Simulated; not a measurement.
## CaPbF6: reading a single point

```
CELL_PARAMETERS angstrom
-0.06908 4.27555 4.21417
4.31702 -0.12623 4.27132
4.22148 4.23716 -0.03069
ATOMIC_POSITIONS crystal
F 0.75174 0.22722 0.24574
F 0.25698 0.76630 0.23573
F 0.25686 0.76048 0.74299
F 0.76070 0.24262 0.77669
F 0.28386 0.25740 0.74134
F 0.75192 0.76903 0.25186
Ca 0.51230 0.49386 0.50403
Pb 0.00397 0.02805 0.98053
```

Level: PBE, no spin polarisation; 420 eV; 4×4×4 (shifted by 0, 0, 0.5 steps) mesh; fermi-dirac occupations (width 0.1 eV); the program, fixed geometry.

Metal or insulator? Give the gap.

The gap on the k mesh is 2.99 eV; the mesh may miss the band edges, so the true gap of this level can be smaller.

Which atom feels the largest force, and which way?

The largest is on Pb8: 4.69 eV/Å, components (-2.08, 4.17, -0.58). It makes 154° with the line to a nearest neighbour, F4 at 1.94 Å, pointing away from it.

Give the Bader charges.

Bader charges in e: Ca +1.67, Pb +2.42, F -0.70 to -0.66. In the mean Pb gives up most and F takes most.

What is the character of the valence top and the conduction bottom?

Within 0.7 eV of the edges, the states project mainly on F p (99 %) below the gap and on Pb s (47 %) and F p (45 %) above it.

Origin: a known structure type with other elements, at an estimated volume, so it need not be a known compound. 

The run behind this (8 atoms in its input) took 95 s of wall time on one thread (processor not recorded). The program was a development build.
